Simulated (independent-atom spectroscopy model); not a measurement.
# Electron backscattering and penetration of La₂In₈Ir

Material: La₂In₈Ir, density 8.457 g/cm³ (from a cell in the Crystallography Open Database). Simulated by single-scattering Monte Carlo in a thick homogeneous target (6000 tracks per energy, so values carry statistical noise): Dirac partial-wave elastic cross sections of free atoms and continuous slowing down by the Joy-Luo formula, without straggling or secondary electrons. Tracks are followed down to 3 % of the beam energy or 100 eV, whichever is larger.

Beam tilt 60° from the normal.

```tsv
beam (keV)	backscatter coefficient	mean exit energy / beam energy	depth holding 99 % of tracks (nm)	median deposition depth (nm)	radius holding 90 % of exits (nm)
7	0.57	0.80	200	50	110
20	0.59	0.81	1100	270	580
30	0.60	0.82	2000	530	1100
```

Run: 1.4 s of CPU time on 1 thread of Intel(R) Xeon(R) Processor @ 2.60GHz (shared host), peak memory 0.87 GiB.
